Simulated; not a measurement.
Input and command of a plane-wave DFT calculation:

```yaml
crystal:
  lattice:
    - [3.3087047019, 0.0, 0.0]
    - [0.0, 3.3087047019, 0.0]
    - [0.0, 0.0, 30.0416339905]
  atoms:
    - { symbol: Sn, position: [0.5, 0.5, 0.2496535309] }
    - { symbol: Tl, position: [0.0, 0.0, 0.3331023539] }
    - { symbol: Sn, position: [0.5, 0.5, 0.416551177] }
    - { symbol: Tl, position: [0.0, 0.0, 0.5] }
    - { symbol: Sn, position: [0.5, 0.5, 0.583448823] }
    - { symbol: Tl, position: [0.0, 0.0, 0.6668976461] }
    - { symbol: Sn, position: [0.5, 0.5, 0.7503464691] }
basis:
  ecutwfc: 420
kpoints:
  mp_grid: { grid: [10, 10, 1] }
hamiltonian:
  xc: pbesol
scf:
  occupations: { method: cold, width: 0.2 }
output:
  forces: true
  stress: true
  eigenvalues: true
efield:
  axis: 3
  dipole_correction: true
  ramp_width: 0.04
```

```bash
dft run input.yaml --threads 1 --pin off --max-ram 3072MiB --backend cpu --events-out ev --progress --plain --runs-dir out
```

Processor: Intel(R) Xeon(R) Platinum 8488C (Sapphire Rapids), 1 thread, on a host shared with other jobs.

Problem. Estimate time, memory and problem size.

Solution. About 23 s on 1 thread of Intel(R) Xeon(R) Platinum 8488C (Sapphire Rapids) (shared host), peak memory 0.64 GiB. It solves 57 bands at 21 k points (the mesh reduced by symmetry) with about 6509 plane waves, in 7 SCF iterations.
